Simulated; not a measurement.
GdNi$_{5}$:
```yaml
crystal:
  lattice:
    - [4.86197, 0.00000, 0.00000]
    - [-2.43098, 4.21059, 0.00000]
    - [0.00000, 0.00000, 3.91676]
  atoms:
    - { symbol: Ni, position: [0.33333, 0.66667, 0.00000], spin: -0.4 }
    - { symbol: Ni, position: [0.66667, 0.33333, 0.00000], spin: -0.4 }
    - { symbol: Gd, position: [0.00000, 0.00000, 0.00000], spin: 7.4 }
    - { symbol: Ni, position: [0.50000, 0.00000, 0.50000], spin: -0.5 }
    - { symbol: Ni, position: [0.50000, 0.50000, 0.50000], spin: -0.5 }
    - { symbol: Ni, position: [0.00000, 0.50000, 0.50000], spin: -0.5 }
```

This is the r²SCAN-relaxed structure.

All from the unnamed program at the r²SCAN level (PAW), unless another level is named. Predict the formation energy from the elements (no fitted shifts).

-275 meV/atom.

What about the density of states at the Fermi level?

0.78 states/eV per atom (mean over ±0.08 eV).

Space group P6/mmm. The workflow started from an entry of the Crystallography Open Database (COD). Whether it is the stable phase at ambient conditions was not checked. The r²SCAN relaxation kept the symmetry of its start; its stability against distortions is not shown here. Spin order of the final state: ferrimagnetic, with the Ni moments opposite to those of Gd; not a proven ground state. Caveat: open 4f shells can settle in a state that is not the lowest. Other orbital occupations within this spin state were not tried. No Hubbard U is applied. The references are the lowest solids computed at this level, not always the standard phases. Scalar-relativistic: spin–orbit coupling is off unless named, which matters more the heavier the elements.

Potentials: the later of the program's two PAW sets.
